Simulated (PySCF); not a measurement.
Data sheet of ClCu (SMILES [Cl][Cu])

| quantity | value | level | conditions |
|---|---|---|---|
| dipole moment | 4.99 D | B3LYP/def2-TZVPD, PySCF | [1] |
| dipole moment | 5.55 D | M06-2X/def2-TZVPD, PySCF | [1] |
| dipole moment | 4.53 D | PBE/def2-TZVPD, PySCF | [1] |
| dipole moment | 4.90 D | r2SCAN/def2-TZVPD, PySCF | [1] |
| highest occupied level | -7.35 eV | B3LYP/def2-TZVPD, PySCF | [1] |
| highest occupied level | -8.96 eV | M06-2X/def2-TZVPD, PySCF | [1] |
| highest occupied level | -6.09 eV | PBE/def2-TZVPD, PySCF | [1] |
| highest occupied level | -6.21 eV | r2SCAN/def2-TZVPD, PySCF | [1] |
| mean static polarisability | 38.6 bohr³ | B3LYP/def2-TZVPD, PySCF | [1] |
| mean static polarisability | 34.3 bohr³ | M06-2X/def2-TZVPD, PySCF | [1] |
| mean static polarisability | 41.7 bohr³ | PBE/def2-TZVPD, PySCF | [1] |
| mean static polarisability | 40.1 bohr³ | r2SCAN/def2-TZVPD, PySCF | [1] |
| orbital gap | 3.91 eV | B3LYP/def2-TZVPD, PySCF | [1] |
| orbital gap | 6.48 eV | M06-2X/def2-TZVPD, PySCF | [1] |
| orbital gap | 2.08 eV | PBE/def2-TZVPD, PySCF | [1] |
| orbital gap | 2.52 eV | r2SCAN/def2-TZVPD, PySCF | [1] |

[1] gas phase, geometry PBE0-D3(BJ)/def2-TZVPD.

Each value carries the errors of the level beside it; levels differ from row to row.
